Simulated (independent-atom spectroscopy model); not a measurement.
# Ion backscattering of NdSi₂Ni₉

Material: NdSi₂Ni₉, density 8.319 g/cm³ (from a DFT-relaxed cell). Calculated for a thin film: kinematic factor at the mean atomic weight, Rutherford cross section in the laboratory frame with L'Ecuyer screening, area = atoms × cross section. Energy loss, isotope splitting and nuclear resonances are left out, resolution is ideal, and atoms about as light as the ion give no peak.

Input settings:

```yaml
task: "rbs"
elements: ["Nd", "Si", "Ni"]
counts: [1, 2, 9]
density: 8.319   # g/cm^3
ion: "He"
ion_energy: 2.0   # MeV
scattering_angle: 170   # deg
```

Conditions: 2 MeV ⁴He ions, scattering angle 170°.

| energy (keV) | assignment | relative intensity | kinematic factor | cross section (b/sr) |
| --- | --- | --- | --- | --- |
| 1131 | Si | 5.4 | 0.5657 | 0.247 |
| 1525 | Ni | 100.0 | 0.7625 | 1.02 |
| 1791 | Nd | 51.0 | 0.8957 | 4.67 |

Question: How do the shares of the listed intensity compare with the atomic fractions?

Answer: Ni: 63.9 % of the intensity, 75.0 % of the atoms; Nd: 32.6 % of the intensity, 8.3 % of the atoms; Si: 3.5 % of the intensity, 16.7 % of the atoms. The Rutherford cross section grows roughly as Z².
